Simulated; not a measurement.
## NMR crystallography of ZnS with indium replacing Zn: given against relaxed positions

Start: a supercell of ZnS (space group P6_3mc) built from a structure deposited in the COD (the entry's cell lengths or inner coordinates differ somewhat from later room-temperature determinations), with all atoms left at the host's positions.

Space group P3m1 (No. 156); a = 7.6240, c = 18.6900 Å, γ = 120.00°.

| site | Wyckoff | site symmetry | x | y | z |
| --- | --- | --- | --- | --- | --- |
| Zn1 | 3d | .m. | 0.8333 | 0.6667 | 0.0000 |
| Zn3 | 1b | 3m. | 0.3333 | 0.6667 | 0.0000 |
| Zn5 | 3d | .m. | 0.8333 | 0.6667 | 0.5000 |
| Zn7 | 1b | 3m. | 0.3333 | 0.6667 | 0.5000 |
| In | 1a | 3m. | 0.0000 | 0.0000 | 0.1667 |
| Zn10 | 3d | .m. | 0.0000 | 0.5000 | 0.1667 |
| Zn13 | 3d | .m. | 0.1667 | 0.8333 | 0.6667 |
| Zn16 | 1c | 3m. | 0.6667 | 0.3333 | 0.6667 |
| Zn17 | 3d | .m. | 0.1667 | 0.8333 | 0.3333 |
| Zn20 | 1c | 3m. | 0.6667 | 0.3333 | 0.3333 |
| Zn21 | 1a | 3m. | 0.0000 | 0.0000 | 0.8333 |
| Zn22 | 3d | .m. | 0.0000 | 0.5000 | 0.8333 |
| S25 | 3d | .m. | 0.8333 | 0.6667 | 0.1250 |
| S27 | 1b | 3m. | 0.3333 | 0.6667 | 0.1250 |
| S29 | 3d | .m. | 0.8333 | 0.6667 | 0.6250 |
| S31 | 1b | 3m. | 0.3333 | 0.6667 | 0.6250 |
| S33 | 1a | 3m. | 0.0000 | 0.0000 | 0.2917 |
| S34 | 3d | .m. | 0.0000 | 0.5000 | 0.2917 |
| S37 | 3d | .m. | 0.1667 | 0.8333 | 0.7917 |
| S40 | 1c | 3m. | 0.6667 | 0.3333 | 0.7917 |
| S41 | 3d | .m. | 0.1667 | 0.8333 | 0.4583 |
| S44 | 1c | 3m. | 0.6667 | 0.3333 | 0.4583 |
| S45 | 1a | 3m. | 0.0000 | 0.0000 | 0.9583 |
| S46 | 3d | .m. | 0.0000 | 0.5000 | 0.9583 |

One atom of each set is listed.

All values are calculated (DFT, PBE, plane waves and PAW, scalar-relativistic, 420 eV cutoff, Γ-centred 3×3×1 k-points, Fermi–Dirac smearing 0.01 eV, cell charge +1), not measured.

The largest force at the start is 1.7 eV/Å. Relaxing the ions at fixed cell moves them by 0.137 Å at most (atom 33, S) and 0.060 Å rms.

```json
{"site": "Zn1", "moved (Å)": "0.113", "first shell before": "4 S at 2.33–2.34 Å", "first shell after": "4 S at 2.31–2.39 Å", "V_zz before (10²¹ V/m²)": "1.75", "η before": "0.10"}
{"site": "Zn3", "moved (Å)": "0.049", "first shell before": "4 S at 2.33–2.34 Å", "first shell after": "4 S at 2.32–2.36 Å", "V_zz before (10²¹ V/m²)": "0.69", "η before": "0.00"}
{"site": "Zn5", "moved (Å)": "0.032", "first shell before": "4 S at 2.33–2.34 Å", "first shell after": "4 S at 2.32–2.34 Å", "V_zz before (10²¹ V/m²)": "-0.51", "η before": "0.25"}
{"site": "In", "moved (Å)": "0.017", "first shell before": "4 S at 2.33–2.34 Å", "first shell after": "4 S at 2.46 Å", "V_zz before (10²¹ V/m²)": "-0.81", "η before": "0.00"}
{"site": "Zn10", "moved (Å)": "0.064", "first shell before": "4 S at 2.33–2.34 Å", "first shell after": "4 S at 2.30–2.35 Å", "V_zz before (10²¹ V/m²)": "-1.39", "η before": "0.47"}
{"site": "Zn22", "moved (Å)": "0.052", "first shell before": "4 S at 2.33–2.34 Å", "first shell after": "4 S at 2.32–2.35 Å", "V_zz before (10²¹ V/m²)": "1.01", "η before": "0.04"}
{"site": "S25", "moved (Å)": "0.122", "first shell before": "3 Zn at 2.33–2.34 Å, 1 In at 2.33 Å", "first shell after": "3 Zn at 2.35–2.39 Å, 1 In at 2.46 Å", "V_zz before (10²¹ V/m²)": "3.80", "η before": "0.34"}
{"site": "S27", "moved (Å)": "0.023", "first shell before": "4 Zn at 2.33–2.34 Å", "first shell after": "4 Zn at 2.32–2.36 Å", "V_zz before (10²¹ V/m²)": "-1.48", "η before": "0.00"}
{"site": "S33", "moved (Å)": "0.137", "first shell before": "3 Zn at 2.33 Å, 1 In at 2.34 Å", "first shell after": "3 Zn at 2.37 Å, 1 In at 2.46 Å", "V_zz before (10²¹ V/m²)": "3.95", "η before": "0.00"}
{"site": "S34", "moved (Å)": "0.012", "first shell before": "4 Zn at 2.33–2.34 Å", "first shell after": "4 Zn at 2.30–2.34 Å", "V_zz before (10²¹ V/m²)": "-0.79", "η before": "0.56"}
{"site": "S37", "moved (Å)": "0.006", "first shell before": "4 Zn at 2.33–2.34 Å", "first shell after": "4 Zn at 2.32–2.33 Å", "V_zz before (10²¹ V/m²)": "0.059", "η before": "0.36"}
{"site": "S45", "moved (Å)": "0.011", "first shell before": "4 Zn at 2.33–2.34 Å", "first shell after": "4 Zn at 2.31–2.37 Å", "V_zz before (10²¹ V/m²)": "-0.31", "η before": "0.00"}
{"site": "S46", "moved (Å)": "0.037", "first shell before": "4 Zn at 2.33–2.34 Å", "first shell after": "4 Zn at 2.31–2.35 Å", "V_zz before (10²¹ V/m²)": "-0.66", "η before": "0.32"}
```

(1) What are V_zz and η after the relaxation?

Answers

(1) 

| site | V_zz after | η after | change of V_zz |
| --- | --- | --- | --- |
| Zn1 | 3.06 | 0.16 | +1.31 |
| Zn3 | 1.29 | 0.00 | +0.60 |
| Zn5 | -0.86 | 0.09 | -0.35 |
| In | -0.92 | 0.00 | -0.11 |
| Zn10 | 2.15 | 0.74 | – |
| Zn22 | 1.39 | 0.05 | +0.38 |
| S25 | 4.18 | 0.19 | +0.38 |
| S27 | -0.46 | 0.00 | +1.02 |
| S33 | 5.30 | 0.00 | +1.35 |
| S34 | 0.98 | 0.01 | – |
| S37 | -0.47 | 0.16 | – |
| S45 | -1.00 | 0.00 | -0.69 |
| S46 | -1.03 | 0.27 | -0.37 |

The largest change of V_zz along a kept axis is on S33, from 3.95 to 5.30. Small gradients that grow severalfold: S45 (-0.31 to -1.00). In per cent, |V_zz| changes by +37 to +88 on Zn, +13 on In, -69 to +56 on S (all sites that start above 0.5, bar those whose gradient vanishes or changes sign or whose main axis turns by over 40°). Where |V_zz| stays above 0.1 and the axes keep their order, η moves most on Zn5, from 0.25 to 0.09. On Zn10, S34, S37 the largest principal value lies along another axis in the second run, so the two V_zz can't be compared directly. The table leaves out 11 of the 24 sites, with |V_zz| up to 2.22; their tensors move by 0.91 at most along any direction. The statements above cover all sites. The host's own positions weren't relaxed first, so part of the change far from the defect can be the host's relaxation.

The defect repeats with the cell of 48 atoms, so it feels its images: sites between two images don't show the values beside a lone defect, and zeros or small values of η there can come from the images' arrangement. S and Zn carry a gradient in the pure host already, so the values there aren't the defect's effect alone. A uniform background compensates the cell's charge. Without spin–orbit coupling (the program notes it for In) the gradients can shift by some per cent, and by up to a factor of two, as the program warns.
Before: The neighbours have not yet relaxed around the defect (largest force 1.7 eV/Å), so a real crystal will differ.
After: The relaxation keeps the site symmetry 3m of the start, so the impurity can move only along its axis; a start off the site could end lower.

Time and hardware: of two timed runs behind this (inputs of 48 atoms), the shorter took 2.3 min of wall time and the longer 6.1 min, on one thread of Intel Xeon Platinum 8259CL (Skylake/Cascade Lake). Launch command: `dft run input.yaml --threads 1 --pin off --max-ram 3072MiB --backend cpu --events-out ev --progress --plain --runs-dir out`. The machines were shared, so the times are rough. The program was a development build.
